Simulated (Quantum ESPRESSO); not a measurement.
**How field gradients follow strain in CaC₂ (I4/mmm)**

```
CaC2
1.0
   -1.93430     1.93430     3.20211
    1.93430    -1.93430     3.20211
    1.93430     1.93430    -3.20211
Ca C
1 2
Direct
  0.00000   0.00000   0.00000
  0.59789   0.59789   0.00000
  0.40211   0.40211   0.00000
```
The cell comes from the Materials Project (a computed structure). It is CaC2 in I4/mmm; whether this form has been observed was not checked. Stability against distortions was not tested. Forces on the atoms reach 0.46 eV/Å at this level.

Isotropic strain: all lattice vectors are scaled together, so the volume changes by about three times as much; fractional positions kept.

Method: field gradients by a PBE PAW density (pw.x of a modified build of Quantum ESPRESSO, JTH datasets) with the all-electron reconstruction of Petrilli and co-workers, 20 Ha, k-mesh 8×8×8 through Γ. Values are those of the named site's first atom. Cores are frozen. Against all-electron runs on small test molecules, this scheme's |Vzz| missed by +9 % on C. Ca had no test against all-electron runs.

Unchanged cell: Vzz Ca (a.u.) = -0.418, Vzz C (a.u.) = -0.790.

Q: How do these values move along the path (lattice scale factor: 0.98, 1.02)?

A: 
| lattice scale factor | Vzz Ca (a.u.) | Vzz C (a.u.) |
|---|---|---|
| 0.98 | -0.466 | -0.811 |
| 1 | -0.418 | -0.790 |
| 1.02 | -0.373 | -0.770 |
